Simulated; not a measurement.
```yaml
crystal:
  lattice:
    - [0.0, 3.4201622326, 3.4201622326]
    - [3.4201622326, 0.0, 3.4201622326]
    - [3.4201622326, 3.4201622326, 0.0]
  atoms:
    - { symbol: Tb, position: [0.0, 0.0, 0.0] }
    - { symbol: Se, position: [0.25, 0.25, 0.25] }
    - { symbol: Se, position: [0.75, 0.75, 0.75] }
basis:
  ecutwfc: 420
  ecutrho_ratio: 4
kpoints:
  mp_grid: { grid: [10, 10, 10] }
hamiltonian:
  xc: pbe
scf:
  occupations: { method: gaussian, width: 0.05 }
output:
  forces: true
  stress: true
  eigenvalues: true
```

**Question.** What does this input ask for?

**Answer.** It asks for a single-point calculation of TbSe2 with PBE (scalar-relativistic), a cutoff of 420 eV (density cutoff 4 times that), a Γ-centred 10×10×10 mesh and Gaussian smearing of 0.05 eV, without spin polarisation. Forces, stress and eigenvalues are wanted.

**Question.** How large is the problem?

**Answer.** 51 valence electrons, 1471 plane waves at Γ, 48 symmetry operations and 47 irreducible k-points; it took 12 SCF iterations in all.

Launched as:
```sh
dft run input.yaml --threads 2 --pin off --max-ram 2662MiB --backend cpu --events-out ev --progress --plain --runs-dir out
```

**Question.** About how long does the run take on 2 threads of Arm Neoverse V1, with other jobs on the host, and how much memory does it need?

**Answer.** About 5.4 s, with a peak of 0.42 GiB.

The cell came from substitution into a structure type; no database entry of this phase was matched, which doesn't show that none exists.

This is a comparison run: without spin polarisation an open f shell isn't in its ground state, so the input isn't a model for production.
